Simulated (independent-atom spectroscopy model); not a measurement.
Calculated thin-foil intensities (RBEB ionisation, xraylib yields and rates) for an ideal detector. Only a fixed set of main lines is modelled (Kα, Kβ; from Sc Lℓ, Lη, Lα, Lβ1-4,6,15, Lγ1-3; from Gd Mα and Mβ, which are rough), and Siegbahn partners within 80 eV are merged at their weighted mean. Lines under 0.5 % are left out. Conditions: 100 keV beam, spectrum up to 10 keV.

Problem. Every element of the compound shows at least one peak. Which elements are present, and in what ratio?

```
energy (keV)  relative intensity
       0.743                 3.6
       0.760                0.90
       0.851                47.8
       0.868                13.2
       0.940                 2.5
       0.957                 5.2
       0.984                 2.1
       1.098               100.0
       1.125                45.5
       1.193                 5.6
       1.582                88.3
       1.633                24.5
       6.753                 1.9
       7.472                44.8
       7.650                43.3
       8.265                 6.1
       8.607                 3.5
       8.709                18.4
       8.847                 4.6
       9.048                 7.4
       9.243                78.8
```

In this model the signal per atom, relative to the largest, is 0.541 for the peak at 0.851, 0.566 for the peak at 1.098, 1.00 for the peak at 1.582.

Solution. LuGa₂Ni. Assignments: 0.743 Ni Lℓ, 0.760 Ni Lη, 0.851 Ni Lα1,2, 0.868 Ni Lβ1, 0.940 Ni Lβ3,4, 0.957 Ga Lℓ, 0.984 Ga Lη, 1.098 Ga Lα1,2, 1.125 Ga Lβ1, 1.193 Ga Lβ3,4, 1.582 Lu Mα1,2, 1.633 Lu Mβ, 6.753 Lu Lℓ, 7.472 Ni Kα1,2, 7.650 Lu Lα1,2, 8.265 Ni Kβ1,3, 8.607 Lu Lβ4, 8.709 Lu Lβ1, 8.847 Lu Lβ3, 9.048 Lu Lβ2,15, 9.243 Ga Kα1,2. Intensity over signal per atom gives Ni 47.8/0.541 ≈ 88, Ga 100.0/0.566 ≈ 180, Lu 88.3/1.00 ≈ 88, in the ratio 1 : 2 : 1.
